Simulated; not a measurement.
Li:
```cif
data_Li9
_chemical_formula_sum 'Li9'
_space_group_name_H-M_alt 'R-3m :H'
_space_group_IT_number 166
_space_group_name_Hall '-R 3 2"'
_cell_length_a 3.05653
_cell_length_b 3.05653
_cell_length_c 22.50607
_cell_angle_alpha 90.000
_cell_angle_beta 90.000
_cell_angle_gamma 120.000
loop_
_atom_site_label
_atom_site_type_symbol
_atom_site_symmetry_multiplicity
_atom_site_Wyckoff_symbol
_atom_site_fract_x
_atom_site_fract_y
_atom_site_fract_z
_atom_site_occupancy
Li1 Li 6 c 0.00000 0.00000 0.22225 1
Li2 Li 3 a 0.00000 0.00000 0.00000 1
```
(The calculation used a cell of 3 atoms; values per cell refer to that cell.)

Relaxed with PBE.

Q: Which orbitals make up the states near the Fermi level in plane-wave PAW PBE?

A: Within 0.5 eV of the Fermi level: Li 2s 66 %, outside the projected shells 33 %. Projections are on Löwdin-orthogonalised atomic valence shells; empty p or d shells of many metals are not among them.

Q: Tabulate the density of states.

A: States/eV per cell of 3 atoms, in 0.25 eV bins, energy from the Fermi level.

```tsv
E (eV)	total	Li 2s	Li 1s
-3.70	0.00	0.00	0.00
-3.45	0.19	0.18	0.01
-3.20	0.38	0.36	0.03
-2.95	0.50	0.47	0.03
-2.70	0.59	0.56	0.03
-2.45	0.67	0.64	0.02
-2.20	0.75	0.72	0.02
-1.95	0.81	0.78	0.01
-1.70	0.88	0.84	0.01
-1.45	0.94	0.89	0.00
-1.20	1.00	0.94	0.00
-0.95	1.07	0.98	0.00
-0.70	1.14	1.00	0.00
-0.45	1.22	1.01	0.00
-0.20	1.37	1.02	0.01
0.05	1.54	0.98	0.01
0.30	1.44	0.81	0.01
0.55	1.36	0.65	0.01
0.80	1.33	0.53	0.01
1.05	1.23	0.40	0.01
1.30	1.42	0.42	0.01
1.55	1.19	0.30	0.01
1.80	1.03	0.21	0.00
2.05	0.87	0.15	0.00
2.30	0.60	0.08	0.00
2.55	0.41	0.05	0.00
2.80	0.25	0.02	0.00
3.05	0.63	0.23	0.00
3.30	1.56	0.64	0.01
3.55	2.00	0.69	0.01
3.80	2.02	0.62	0.01
4.05	1.40	0.36	0.01
4.30	1.32	0.24	0.00
4.55	1.42	0.24	0.00
4.80	1.50	0.20	0.00
```

The workflow started from a Materials Project entry (that database holds measured and hypothetical structures alike); the Crystallography Open Database files this formula in space group No. 166, but the cells were not matched. It is not the phase usual at ambient conditions (space group No. 229). Symmetry was held in the PBE relaxation; whether a distortion lowers the energy is not shown.

Potentials: the later of the program's two PAW sets.
